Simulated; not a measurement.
An input:

Input:
```yaml
crystal:
  lattice:
    - [4.5613871085, 0.0, 0.0]
    - [-2.2806935542, 3.9502771124, 0.0]
    - [0.0, 0.0, 2.8194389425]
  atoms:
    - { symbol: Ti, position: [0.0, 0.0, 0.0] }
    - { symbol: Ti, position: [0.3333333333, 0.6666666667, 0.5] }
    - { symbol: Ti, position: [0.6666666667, 0.3333333333, 0.5] }
kpoints:
  mp_grid: { grid: [10, 10, 14] }
hamiltonian:
  xc: r2scan
  dispersion: d4
  pseudopotentials: { paw: { folder: ./paw }, kind: paw }
scf:
  occupations: { method: gaussian, width: 0.1 }
relax:
  f_tol: 0.01
  max_steps: 60
  cell: { stress_tol: 0.015 }
output: { eigenvalues: true }
```

How many symmetry operations and irreducible k-points will the run report?

24 operations, 112 of 1400 k-points.

With a cutoff of 500 eV, how many plane waves at Γ?

1289.

It took around 50 core-seconds (rough) on shared server cores.

Space group P6/mmm. This is a known high-pressure phase of the composition, computed here at zero pressure and temperature. The r²SCAN+D4 relaxation kept the symmetry of its start; whether a distortion lowers the energy is not shown. No spin polarisation was allowed. The pairwise dispersion correction was not fitted to metals.

Potentials: the earlier of the program's two PAW sets. The files were generated under PBE; for other functionals the program regenerates the frozen cores, and for LDA and PBEsol the local potential too.

The program is a plane-wave DFT code.
